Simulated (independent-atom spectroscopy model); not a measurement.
Simulated: angle-resolved photoelectron peak ratio of a uniform film on a substrate, with effective attenuation lengths from TPP-2M inelastic mean free paths (nominal band gaps) corrected for elastic scattering by the single-scattering albedo, Dirac-Hartree-Slater cross sections, magic-angle geometry in the dipole approximation. Angles are from the surface normal. Film B₄C (2.36 g/cm³) on SrTiO₃ (5.12 g/cm³), photon energy 1486.7 eV, peaks B 1s (film) and O 1s (substrate).

Attenuation lengths: 2.95 nm for the film peak in the film, 2.28 nm for the substrate peak in the film and 1.58 nm in the substrate.

**Question.** The model is R = R∞·[1 − exp(−d/(L_f cos θ))]/exp(−d/(L_s cos θ)), with L_f and L_s the lengths of the film and substrate peaks in the film, and R∞ = 0.6285 the ratio of the two bulk signals. How thick is the film?

```
emission angle (°)  film/substrate ratio
                 0                  2.70
                10                  2.79
                20                  3.11
                30                  3.78
                40                  5.16
                45                  6.42
                50                  8.48
                55                  12.2
```

**Answer.** d = 4.0 nm. At normal emission 1 − exp(−d/L_f) = 0.743 and exp(−d/L_s) = 0.173, which gives R ≈ 2.70.
